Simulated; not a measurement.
Cu:
```yaml
crystal:
  lattice:
    - [2.38744, 0.00000, 0.00000]
    - [-1.19372, 2.06759, 0.00000]
    - [0.00000, 0.00000, 26.00000]
  atoms:
    - { symbol: Cu, position: [0.00000, 0.00000, 0.50000] }
```
Free-standing layer in the xy plane with vacuum along z and no interaction between images.

In-plane strain on the r²SCAN+D4-relaxed layer, atoms relaxed; plane-wave PAW r²SCAN+D4. Strained cells keep their symmetry and size, so buckling under compression is not allowed; words on stability below refer to the unstrained layer.

| strain x / y (%) | ΔE (meV/atom) | tension xx (N/m) | tension yy (N/m) | work function (eV) |
|---|---|---|---|---|
| -4 / -4 | [?] | [?] | [?] | [?] |
| -2 / -2 | 15.9 | -2.74 | -2.74 | 4.86 |
| -1 / 0 | [?] | [?] | [?] | [?] |
| 0 / 0 | 0.0 | 0.00 | 0.00 | 4.90 |
| 1 / 0 | 1.2 | 0.80 | 0.35 | 4.91 |
| 2 / 2 | 13.6 | 2.09 | 2.09 | 4.93 |
| 4 / 4 | 50.7 | 3.66 | 3.66 | 4.96 |

Q: Some entries are withheld; supply them.

A: 
- -1 / 0, ΔE (meV/atom): 1.3
- -1 / 0, tension xx (N/m): -0.89
- -1 / 0, tension yy (N/m): -0.36
- -1 / 0, work function (eV): 4.89
- -4 / -4, ΔE (meV/atom): 68.8
- -4 / -4, tension xx (N/m): -6.27
- -4 / -4, tension yy (N/m): -6.27
- -4 / -4, work function (eV): 4.81

Space group P6/mmm (flat triangular-type). The layer was typed in or built on a layer type; whether it exists free-standing was not checked. It is flat by the symmetry kept. The r²SCAN+D4 relaxation kept the symmetry of its start; whether a distortion lowers the energy is not shown. The run is not spin-polarised. The pairwise dispersion correction was not fitted to metals.

Potentials: the later of the program's two PAW sets.
